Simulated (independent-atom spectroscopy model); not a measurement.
## Gd₃Ni₇B₂: microprobe k-ratios

Material: Gd₃Ni₇B₂, density 9.233 g/cm³ (from a DFT-relaxed cell). Simulated microprobe data: single-scattering Monte Carlo (8000 tracks, Dirac elastic cross sections, Joy-Luo stopping), k-ratios against notional pure-element standards, absorption on the way out, no fluorescence or Coster-Kronig feeding. H to Be give no line. Absorption of lines under 1 keV comes from tables that are poor there, so their k-ratios are uncertain by tens of per cent; lines near an edge of the matrix are ill-defined too.

Beam 15 keV at normal incidence, take-off angle 40°.

```
 line  mass share (%)  k-ratio  k / mass fraction  escaping fraction  mean depth (nm)
Gd Lα            52.2    0.456               0.87               0.97              140
Ni Kα            45.4    0.493               1.09               0.96              130
 B Kα             2.4  0.00766               0.32               0.07              210
```

Run: 0.75 s of CPU time on 1 thread of Intel(R) Xeon(R) Processor @ 2.60GHz (shared host), peak memory 0.87 GiB. The time includes the standards where they had not yet been cached.
